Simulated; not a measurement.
HfScTaN3 (P3m1), relaxed with r²SCAN (plane waves, PAW): a = b = 3.162 Å, c = 7.708 Å, α = β = 90.00°, γ = 120.00°.

```
Item                  Result
--------------------  ------
ΔH_f (eV/atom)         -1.75
B₀ by P(V) fit (GPa)     276
```

Q: The same phase is relaxed and computed with PBEsol in the same code. What are the cell and these values now?

A: a = b = 3.142 Å, c = 7.668 Å, α = β = 90.00°, γ = 120.00°.

* **ΔH_f (eV/atom)**: -1.74
* **B₀ by P(V) fit (GPa)**: 279

Typed or built starts, not in the databases checked: HfScTaN3, P3m1 (Pearson symbol hP6). All cells were relaxed under the symmetry of their starts (and spin orders); stability against distortions was not tested throughout. Named crystals with no word on spin ran without spin polarisation. Spin–orbit coupling is left out wherever it is not named.

Potentials: the earlier of the program's two PAW sets. The files were generated under PBE; for other functionals the program regenerates the frozen cores, and for LDA and PBEsol the local potential too.

The program is a plane-wave DFT code.

Formation energies count from the lowest solids of the elements computed at the same level, not from gases.
